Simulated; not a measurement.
Input file:

```yaml
crystal:
  lattice:
    - [1.9175768585, 1.1071135154, 7.0253662293]
    - [-1.9175768585, 1.1071135154, 7.0253662293]
    - [0.0, -2.2142270309, 7.0253662293]
  atoms:
    - { symbol: Al, position: [0.5, 0.5, 0.5] }
    - { symbol: Bi, position: [0.0, 0.0, 0.0] }
    - { symbol: S, position: [0.258520484, 0.258520484, 0.258520484] }
    - { symbol: S, position: [0.741479516, 0.741479516, 0.741479516] }
basis:
  ecutwfc: 420
kpoints:
  mp_grid: { grid: [12, 12, 12] }
hamiltonian:
  xc: pbe
scf:
  occupations: { method: gaussian, width: 0.1 }
output:
  forces: true
  stress: true
  eigenvalues: true
```

It can be run as
```bash
dft run input.yaml --threads 1 --pin off --backend cpu --events-out ev --progress --plain --runs-dir out  # memory cap (--max-ram) not shown
```

The calculation used DFT PBE, scalar-relativistic, plane waves, PAW.

From the run's log, abridged (final results; tables in files aren't shown):

```
SCF 1 converged in 7 iterations: F = -14738.441418 eV  dr2 = 1.65e-8
SCF converged after 7 iterations
Free energy (F): -14738.441418 eV
Harris-Foulkes:  -14738.441418 eV  (|F-HF|=3.42e-9)
Internal energy: -14738.439242 eV  (E = F + TS)
E sigma→0 (E₀):  -14738.440330 eV
Entropy (-TS):   -0.002176 eV (-0.544 meV/atom)
Fermi energy:    8.911229 eV
--- Per-component energies (eV) ---
  E_band       = -101.148620
  E_kinetic    = 536.938286
  E_local      = -2339.519439  (includes V_loc(G=0)·N_el)
  E_nonlocal   = 632.294474
  E_hartree    = 858.496516
  E_xc         = -386.203645
  E_vxc        = -349.065885  (∫ρ·V_xc dr)
  E_paw        = -12330.183522  (= ΣΔE_a)
  E_vpaw       = -298.788562  (= ΣTr[D̂ρ^β])
  E_aug_tail   = -0.000420  (compensation charges beyond the density's cutoff)
  E_ewald      = -1710.261493
  E_smearing   = -0.002176  (= −TS)
--- Forces (eV/Å), atoms counted from 1 ---
  atom   1  Al     0.00000000     0.00000000     0.00000000
  atom   2  Bi     0.00000000     0.00000000     0.00000000
  atom   3  S      0.00000000     0.00000000    -1.64008907
  atom   4  S      0.00000000     0.00000000     1.64008907
--- Stress (GPa, compression-positive) ---
        9.052423       0.000000       0.000000
        0.000000       9.052423       0.000000
        0.000000       0.000000       6.237811
  P = ⅓ Tr σ = 8.1142 GPa (81.142 kbar)
--- Band table (eV; the first three rows and the last of 189) ---
  k-point 0: bands = ["-14.8651", "-14.8651", "-14.8470", "-14.8180", "-14.8180", "-7.0313", "-4.9145", "-1.0822", "4.1237", "5.2612", "5.8452", "5.8452", "6.3138", "6.3138", "8.9743", "9.5855", "10.3929", "10.3929", "13.7878"]
  k-point 1: bands = ["-14.8676", "-14.8614", "-14.8444", "-14.8204", "-14.8180", "-6.9529", "-4.8678", "-1.0814", "3.7477", "5.2712", "5.6797", "5.6912", "6.3076", "6.3091", "8.8519", "9.4560", "10.5582", "11.1323", "13.1806"]
  k-point 2: bands = ["-14.8758", "-14.8521", "-14.8375", "-14.8254", "-14.8170", "-6.7203", "-4.7384", "-1.1227", "3.1341", "4.6939", "5.2561", "5.3208", "6.2382", "6.9387", "8.0084", "10.2874", "10.9460", "11.3556", "12.4044"]
  k-point 188: bands = ["-14.8651", "-14.8651", "-14.8469", "-14.8180", "-14.8180", "-6.9717", "-5.1131", "-0.5207", "2.6870", "5.8022", "5.8022", "6.3494", "6.3494", "6.7753", "8.2841", "10.1990", "10.6320", "10.6320", "12.3448"]
```

The calculation finished and met its thresholds.

Spin–orbit coupling is left out, which can shift energies with elements as heavy as these.

Cost: the PBE single point behind this (4 atoms in its input) took 8 s of wall time on one thread (processor not recorded). The program was a development build.
